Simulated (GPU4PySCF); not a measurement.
**C8H12CuN4+ (SMILES CC#[N]->[Cu+](<-[N]#CC)(<-[N]#CC)<-[N]#CC): properties at several levels of theory**

| quantity | value | level | conditions |
|---|---|---|---|
| highest occupied level | -9.01 eV | B3LYP/def2-TZVPD, GPU4PySCF | [1] |
| highest occupied level | -7.81 eV | PBE/def2-TZVPD, GPU4PySCF | [1] |
| mean static polarisability | 147 bohr³ | B3LYP/def2-TZVPD, GPU4PySCF | [1] |
| mean static polarisability | 159 bohr³ | PBE/def2-TZVPD, GPU4PySCF | [1] |
| orbital gap | 6.09 eV | B3LYP/def2-TZVPD, GPU4PySCF | [1] |
| orbital gap | 4.14 eV | PBE/def2-TZVPD, GPU4PySCF | [1] |

[1] gas phase, geometry PBE0-D3(BJ)/def2-TZVP.

Levels differ between rows, so values are not all on one footing.
